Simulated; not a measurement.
Task: GeMo₃ (A15 (Cr3Si type), space group No. 223) is relaxed with PBE in a plane-wave PAW code. What lattice parameters of the conventional cell result?

Result: a = 4.959 Å.

Task: Is it a metal or does it have a gap at this level?

Result: No gap at this level.

Space group Pm-3n (A15 (Cr3Si type)). The workflow started from a Materials Project entry (that database holds measured and hypothetical structures alike); the Crystallography Open Database copy checked does not list it. Whether it is the stable phase at ambient conditions was not checked. Symmetry was held in the PBE relaxation; whether a distortion lowers the energy is not shown. No spin polarisation was allowed. Spin–orbit coupling is left out wherever it is not named.

Potentials: the later of the program's two PAW sets.
